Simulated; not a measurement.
Data:

EuSe:
```cif
data_EuSe
_chemical_formula_sum 'Eu1 Se1'
_space_group_name_H-M_alt 'P 1'
_space_group_IT_number 1
_cell_length_a 4.22422
_cell_length_b 4.22422
_cell_length_c 4.22422
_cell_angle_alpha 60.000
_cell_angle_beta 60.000
_cell_angle_gamma 60.000
loop_
_space_group_symop_operation_xyz
  'x, y, z'
loop_
_atom_site_label
_atom_site_type_symbol
_atom_site_fract_x
_atom_site_fract_y
_atom_site_fract_z
_atom_site_occupancy
Eu1 Eu 0.00000 0.00000 0.00000 1
Se1 Se 0.50000 0.50000 0.50000 1
```
The run is spin-polarised.

This is the PBEsol-relaxed structure.

Question: All from plane-wave PAW PBEsol, unless another level is named. Predict the Bader charges.

Answer: Eu +1.36, Se -1.36 e.

Space group Fm-3m (rock salt). The workflow started from an entry of the Crystallography Open Database (COD). Its standing as an ambient phase is unchecked. The cell was relaxed with PBEsol under the symmetry of its start; its stability against distortions is not shown here. Magnetic state: ferromagnetic, chosen from 3 collinear starts compared on coarse meshes (ties went to the first, and starts can fall back to one state), not a proven ground state. Caveat: open 4f shells can settle in a state that is not the lowest. No Hubbard U is applied, and the calculation gives no gap, whereas real EuSe is a semiconductor. Spin–orbit coupling is left out wherever it is not named.

Potentials: the later of the program's two PAW sets.
